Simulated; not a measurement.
## Formation energy of AcBi (rocksalt structure)

Method: PBEsol, scalar-relativistic; no spin polarisation; PAW, 600 eV, Γ-centred 8×8×8 mesh, 0.05 eV Gaussian smearing; PAW files: the program's generated set soft_2.

This is a trial structure made by placing the elements on a prototype's sites, so it needn't be the stable form.

Symmetry: Fm-3m, No. 225, cubic system. The conventional cell has a = 6.800 Å, b = 6.800 Å, c = 6.800 Å, α = 90.00°, β = 90.00°, γ = 90.00°. Around Ac (site symmetry m-3m) lie 6 Bi at 3.40 Å. Around Bi (site symmetry m-3m) lie 6 Ac at 3.40 Å. (Neighbours are counted to 15 % beyond the shortest distance.)

The elements were computed in their standard states with the same datasets, cutoff and functional (metals past bismuth relaxed, though not below 94.5 % of their measured volumes, the rest of the way estimated from pressure and bulk modulus). Total energies depend on the potentials used, so only differences within one code and one set of settings carry meaning.

Energy of the relaxed cell (2 atoms, smearing extrapolated to zero): -28102.419 eV. Elements, in eV/atom: Ac -15858.377, Bi -12242.003.

Task: What is the formation energy?

Result: [-28102.419 − (1 × -15858.377 + 1 × -12242.003)] / 2 = -1.02 eV/atom, or -98 kJ per mole of atoms.

The value is for 0 K, without zero-point energy. A negative value shows stability against the elements alone, not against other compounds or structures.

Formal charges Ac³⁺, Bi³⁻ balance and leave closed shells on every ion, yet the run finds no gap: the anions' valence bands overlap the cations' empty bands by 0.4 eV on the mesh. A better functional would shrink the overlap, but with one this large it would likely leave a semimetal or metal.

Scalar-relativistic only: spin–orbit splittings of the heavy atoms' levels are missing.

Timing: 5 of the runs behind this (PBEsol single point; inputs of 2 atoms) took 3 to 8.8 s of wall time each (median 3.1 s), on 4 threads (processor not recorded). The program was a development build.
